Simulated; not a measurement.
An input:

Input:
```yaml
crystal:
  lattice:
    - [0.0, 2.37853, 2.37853]
    - [2.37853, 0.0, 2.37853]
    - [2.37853, 2.37853, 0.0]
  atoms:
    - { symbol: Co, position: [0.0, 0.0, 0.0], spin: 3.0 }
    - { symbol: W, position: [0.5, 0.5, 0.5], spin: 0.0 }
kpoints:
  mp_grid: { grid: [12, 12, 12] }
hamiltonian:
  xc: r2scan
  pseudopotentials: { paw: { folder: ./paw }, kind: paw }
magnetization: { spin_polarized: true }
scf:
  occupations: { method: gaussian, width: 0.1 }
relax:
  f_tol: 0.02
  max_steps: 150
  cell: {}
output: { eigenvalues: true, populations: true }
```

Question: How many symmetry operations and irreducible k-points will the run report?

Answer: 48 operations, 72 of 1728 k-points.

Question: With a cutoff of 500 eV, how many plane waves at Γ?

Answer: 701.

It took very roughly 4 core-minutes on shared server cores.

Space group Fm-3m (rock salt). The start of the workflow was typed in or built on a structure type; neither database checked (COD, Materials Project) lists it. Whether it is the stable phase at ambient conditions was not checked. The r²SCAN relaxation kept the symmetry of its start; its stability against distortions is not shown here. The run began with 3 μB on Co and ended with a small moment of about 0.2 μB per cell; whether this is the lowest magnetic state was not shown. Its formation energy is positive at this level, so the cell may be metastable or incomplete. Scalar-relativistic: spin–orbit coupling is off unless named, which matters more the heavier the elements.

Potentials: the earlier of the program's two PAW sets. The files were generated under PBE; for other functionals the program regenerates the frozen cores, and for LDA and PBEsol the local potential too.

The program is a plane-wave DFT code.
